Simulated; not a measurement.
Consider the following.

ZnGe2O:
```
CELL_PARAMETERS angstrom
      1.83001     1.05656     6.14760
     -1.83001     1.05656     6.14760
      0.00000    -2.11311     6.14760
ATOMIC_POSITIONS crystal
  Zn 0.97722 0.97722 0.97722
  O  0.86869 0.86869 0.86869
  Ge 0.52092 0.52092 0.52092
  Ge 0.38313 0.38313 0.38313
```

This is the r²SCAN-relaxed structure.

Problem. All from plane-wave PAW r²SCAN, unless another level is named. Give the electronic character.

Solution. metallic (no gap).

Problem. Predict the density of states at the Fermi level.

Solution. 0.45 states/eV per atom (mean over ±0.08 eV).

Problem. Give the formation energy from the elements (no fitted shifts).

Solution. -11 kJ/mol-atom.

Space group R3m. The start of the workflow was typed in or built on a structure type; neither database checked (COD, Materials Project) lists it. Its standing as an ambient phase is unchecked. The r²SCAN relaxation kept the symmetry of its start; whether a distortion lowers the energy is not shown. The volume moved by 23 % from the start of the relaxation. The references are the lowest solids computed at this level, not always the standard phases (solids in place of the gases). Spin–orbit coupling is left out wherever it is not named.

Potentials: the earlier of the program's two PAW sets. The files were generated under PBE; for other functionals the program regenerates the frozen cores, and for LDA and PBEsol the local potential too.
